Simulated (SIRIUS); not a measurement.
Band structure of ZnS (P6_3mc, 8 atoms in the cell; from Materials Project mp-10281, lattice scaled a little).

```
ZnS
1.0
    3.77886     0.00000     0.00000
   -1.88943     3.27259     0.00000
    0.00000     0.00000    12.35422
Zn S
4 4
Cartesian
  1.88943   1.09086   9.26480
  0.00000   2.18173   3.08769
  0.00000   0.00000   6.17711
  0.00000   0.00000   0.00000
  1.88943   1.09086  11.58493
  0.00000   2.18173   5.40781
  0.00000   0.00000   8.49155
  0.00000   0.00000   2.31444
```

Method: PBE, PseudoDojo 0.5 standard norm-conserving PBE (tails mended) pseudopotentials (plane waves; SIRIUS).

Settings: parameters.ngridk = 5 5 1; parameters.xc_functionals = [XC_GGA_X_PBE, XC_GGA_C_PBE]; parameters.gk_cutoff = 9.165 1/bohr; parameters.pw_cutoff = 18.331 1/bohr; parameters.smearing = fermi_dirac; parameters.smearing_width = 0.000734986 Ha; potentials = PseudoDojo 0.5 standard norm-conserving PBE (tails mended) pseudopotentials; parameters.electronic_structure_method = pseudopotential; parameters.num_bands = 58; parameters.num_mag_dims = 0; parameters.num_dft_iter = 100; parameters.energy_tol = 1e-07 Ha; parameters.density_tol = 1e-06; mixer.type = anderson.

The structure comes from a collection of computed structures, made at another level of theory; the collection holds predicted forms beside known ones. Its lattice was then scaled.

Problem. Predict the gap along the standard path and the places of the band edges.

Solution. The gap along the path is 2.30 eV, direct at Γ to within 0.01 eV.

Points are given in units of this cell's reciprocal vectors. Levels in eV from the top of the valence band on the path, bands 49 to 56:
| point | 49 | 50 | 51 | 52 | 53 | 54 | 55 | 56 |
|---|---|---|---|---|---|---|---|---|
| Γ (0 0 0) | -0.49 | -0.03 | 0.00 | 0.00 | 2.30 | 3.25 | 3.48 | 3.73 |
| M (0.5 0 0) | -1.68 | -1.65 | -1.16 | -0.92 | 3.33 | 3.35 | 3.75 | 4.35 |
| K (0.333 0.333 0) | -2.41 | -1.84 | -1.84 | -1.39 | 4.57 | 4.93 | 4.95 | 5.25 |
| A (0 0 0.5) | -0.15 | -0.15 | -0.15 | -0.15 | 3.14 | 3.14 | 3.38 | 3.38 |
| L (0.5 0 0.5) | -1.57 | -1.57 | -1.16 | -1.16 | 3.69 | 3.69 | 4.06 | 4.06 |
| H (0.333 0.333 0.5) | -1.89 | -1.89 | -1.69 | -1.69 | 4.35 | 4.35 | 5.31 | 5.31 |

“Tails mended”: in these copies of the files the far tail of each local potential was reset to the Coulomb form.
